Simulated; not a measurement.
**Structure search: one Sn2SeS candidate**

These are results of DFT PBE, scalar-relativistic, plane waves, PAW, not measurements. Cutoff 420 eV, Gaussian smearing, Γ-centred meshes. Cell and atoms relax first on a coarse mesh, the cell is then made exact in the group found at 0.06 to 0.08 Å, and last on a converged mesh; the steps can't lower the symmetry of their start. No spin polarisation.

This trial cell of Sn2SeS was written down by chemical analogy (Pmn2_1, No. 31). Its size is a guess.

```xyz
8
Lattice="4.1000 0.0000 0.0000 0.0000 11.4000 0.0000 0.0000 0.0000 4.4000" Properties=species:S:1:pos:R:3 pbc="T T T"
Sn    2.0500    1.5048    2.6532
Sn    0.0000    9.8952    0.4532
Sn    2.0500    7.2048    3.9468
Sn    0.0000    4.1952    1.7468
Se    2.0500    4.5030    4.3076
Se    0.0000    6.8970    2.1076
S     2.0500   10.2030    2.2924
S     0.0000    1.1970    0.0924
```

Energies over the elements count from the elements' standard structures at the same level, with no fitted energy shifts. The references include grey tin.

**Question.** What does it relax into?

**Answer.** The symmetry stays Pmn2_1 (No. 31). The volume per atom grows by 5.2 %, from 25.7 to 27.0 Å³. The shortest distance goes from 2.73 Å (Sn–S and Sn–Se) to 2.65 Å (Sn–S). Conventional cell: a = 4.114 Å, b = 11.609 Å, c = 4.529 Å. Sn on its first site is surrounded by 3 S at 2.65–2.70 Å; Sn on its second site has 3 Se at 2.79–2.81 Å and 2 Se at 3.37 Å; Se has 3 Sn at 2.79–2.81 Å; S is surrounded by 3 Sn at 2.65–2.70 Å.

```
Sn Se S
1.0
     4.11419    0.00000    0.00000
     0.00000   11.60916    0.00000
     0.00000    0.00000    4.52905
Sn Se S
4 2 2
Direct
  0.50000 0.12491 0.63118
  0.00000 0.87509 0.13118
  0.50000 0.63278 0.88618
  0.00000 0.36722 0.38618
  0.50000 0.39456 0.97093
  0.00000 0.60544 0.47093
  0.50000 0.90174 0.51171
  0.00000 0.09826 0.01171
```

**Question.** How does it come out in energy, and is it a metal?

**Answer.**

| Property | Result |
| --- | --- |
| Energy over the elements | −0.443 eV/atom |
| Gap on the 8×4×6 mesh of the 8-atom cell | 0.84 eV |

Whether it is stable depends on the other phases of the system, which aren't compared here.

The last run used Gaussian smearing of 0.02 eV. No dispersion correction is applied, so the spacing and binding between layers, chains or molecules are poorly described. Kohn–Sham gaps at this level usually fall short of measured ones. The reference forms of S and Se are held partly by dispersion forces, which this level lacks. A structure relaxed within its symmetry needn't be a true minimum.

Cost: 3 of the runs behind this (PBE cell relaxation; inputs of 8 atoms) took 64 s to 7.6 min of wall time each, on one thread of Intel Xeon Platinum 8375C (Ice Lake). Launch command: `dft run input.yaml --threads 1 --pin off --max-ram 2560MiB --backend cpu --events-out ev --progress --plain --runs-dir out`. The hosts were shared, and the program was a development build.
